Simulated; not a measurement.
BiClO:
```yaml
crystal:
  lattice:
    - [3.85091, 0.00000, 0.00000]
    - [0.00000, 3.85091, 0.00000]
    - [0.00000, 0.00000, 7.16764]
  atoms:
    - { symbol: Bi, position: [0.00000, 0.50000, 0.82530] }
    - { symbol: Bi, position: [0.50000, 0.00000, 0.17470] }
    - { symbol: Cl, position: [0.50000, 0.00000, 0.64484] }
    - { symbol: Cl, position: [0.00000, 0.50000, 0.35516] }
    - { symbol: O, position: [0.00000, 0.00000, 0.00000] }
    - { symbol: O, position: [0.50000, 0.50000, 0.00000] }
```

Cartesian axes are those of the cell as given.

Give the high-frequency dielectric tensor and the Born effective charge tensors of the independent atoms from DFPT, the unnamed program at the LDA level (PAW).


ε∞:
```
6.84  0.00  0.00
0.00  6.84  0.00
0.00  0.00  5.56
```
Z* of atom 1 (Bi), rows: field, columns: displacement, in e:
```
5.38  0.00  0.00
0.00  5.38  0.00
0.00  0.00  3.77
```
Z* of atom 3 (Cl), rows: field, columns: displacement, in e:
```
-2.09   0.00   0.00
 0.00  -2.09   0.00
 0.00   0.00  -1.51
```
Z* of atom 5 (O), rows: field, columns: displacement, in e:
```
-3.30   0.00   0.00
 0.00  -3.30   0.00
 0.00   0.00  -2.27
```

Born charges measure polarisation by displacement and can exceed static charges by far.

Space group P4/nmm. The first step of the workflow began from a Materials Project structure, measured or hypothetical; the Crystallography Open Database files this formula in space group No. 129, but the cells were not matched. Whether it is the stable phase at ambient conditions was not checked. The LDA relaxation kept the symmetry of its start; phonons on a q-mesh show no instability. A crystal of weakly bound layers computed without a dispersion correction: the cell and the soft elastic constants depend strongly on that. Spin–orbit coupling is left out wherever it is not named.

Potentials: the later of the program's two PAW sets.
